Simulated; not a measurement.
FeCo:
```
CELL_PARAMETERS angstrom
      2.80025     0.00000     0.00000
      0.00000     2.80025     0.00000
      0.00000     0.00000     2.80025
ATOMIC_POSITIONS crystal
  Fe 0.00000 0.00000 0.00000
  Co 0.50000 0.50000 0.50000
```
The run started spin-polarised and ended ferromagnetic.

Relaxed with PBEsol. Special points in fractions of this cell's reciprocal vectors: Γ (0.000, 0.000, 0.000); X (0.000, 0.500, 0.000); M (0.500, 0.500, 0.000); R (0.500, 0.500, 0.500).

Task: List the band energies nearest the Fermi level at these points for plane-wave PAW PBEsol.

Result: In eV from the Fermi level; about four levels below and three above (degenerate sets whole), none deeper than 8.9 eV; … stands for higher levels left out; points with the same levels are listed once.

```
k                                  below                     above
---  -----------------------------------  ------------------------
Γ ↑        -1.93 -1.93 -0.78 -0.78 -0.78            9.22 9.22 9.22
X ↑              -2.01 -2.00 -0.84 -0.46             16.40 16.40 …
M ↑              -0.51 -0.51 -0.33 -0.33               6.42 6.62 …
R ↑              -1.86 -1.86 -1.56 -1.56            7.84 7.84 7.84
Γ ↓        -3.88 -3.88 -1.26 -1.26 -1.26  0.75 0.75 1.63 1.63 1.63
X ↓        -1.21 -1.21 -0.39 -0.36 -0.36            0.69 1.18 2.16
M ↓              -2.49 -2.49 -0.13 -0.13            0.46 0.51 0.79
R ↓  -2.81 -2.81 -2.81 -2.43 -2.43 -2.43       0.55 0.55 1.55 1.55
```

Space group Pm-3m (CsCl type). The PBEsol relaxation kept the symmetry of its start. The final state is ferromagnetic, chosen from 5 collinear starts compared on coarse meshes (ties went to the first, and starts can fall back to one state), not a proven ground state. Textbook magnetic order: ferromagnetic.

Potentials: the earlier of the program's two PAW sets. The files were generated under PBE; for other functionals the program regenerates the frozen cores, and for LDA and PBEsol the local potential too.
